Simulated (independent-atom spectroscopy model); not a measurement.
Model calculation of the specular X-ray reflectivity by Parratt recursion with Névot-Croce roughness and Henke factors; no beam divergence or background; θ is the grazing angle of incidence, not 2θ. Photon energy 6930.3 eV (λ = 1.7890 Å).

Problem. A film of Au lies on GaN (density 6.15 g/cm³, roughness 0.18 nm). What thickness, density and surface roughness give this curve?

(θ (°), log₁₀ R): (0.100, -0.02), (0.150, -0.03), (0.200, -0.04), (0.250, -0.05), (0.300, -0.07), (0.350, -0.08), (0.400, -0.10), (0.450, -0.13), (0.500, -0.17), (0.550, -0.22), (0.600, -0.33), (0.650, -0.53), (0.700, -0.91), (0.750, -1.50), (0.800, -1.61), (0.850, -1.43), (0.900, -1.41), (0.950, -1.55), (1.000, -1.85), (1.050, -2.35), (1.100, -2.91), (1.150, -2.61), (1.200, -2.31), (1.250, -2.21), (1.300, -2.25), (1.350, -2.41), (1.400, -2.73), (1.450, -3.31), (1.500, -4.16), (1.550, -3.44), (1.600, -3.04), (1.650, -2.89), (1.700, -2.88), (1.750, -3.00), (1.800, -3.24), (1.850, -3.70), (1.900, -4.80), (1.950, -4.57), (2.000, -3.81), (2.050, -3.54), (2.100, -3.45), (2.150, -3.48), (2.200, -3.63), (2.250, -3.92), (2.300, -4.42), (2.350, -5.13), (2.400, -4.62), (2.450, -4.20), (2.500, -4.01), (2.550, -3.95)

Solution. The curve was made with thickness 11.3 nm, density 17.51 g/cm³ and roughness 0.54 nm. In a fit the fringe spacing fixes the thickness, the fringe contrast, and the critical angle where the film's is the higher one, the density, and the decay at high angle the roughness. Three successive clear minima on this grid, from 1.5° to 2.35°, give λ/(2Δsin θ) ≈ 12 nm without a refraction correction.
